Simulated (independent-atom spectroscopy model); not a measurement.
Microprobe k-ratios of ReS₂

Material: ReS₂, density 7.113 g/cm³ (from a DFT-relaxed cell). k-ratios are calculated against notional pure-element standards by Monte Carlo with 8000 tracks; absorption is included, secondary fluorescence is not, and H to Be give no line.

Beam 15 keV at normal incidence, take-off angle 52.5°.

```csv
line,mass share (%),k-ratio,k / mass fraction,escaping fraction,mean depth (nm)
Re Mα,74.4,0.706,0.95,0.80,250
S Kα,25.6,0.223,0.87,0.65,250
```

Run: 0.50 s of CPU time on 1 thread of Intel(R) Xeon(R) Processor @ 2.60GHz (shared host), peak memory 0.87 GiB. The time includes the standards where they had not yet been cached.
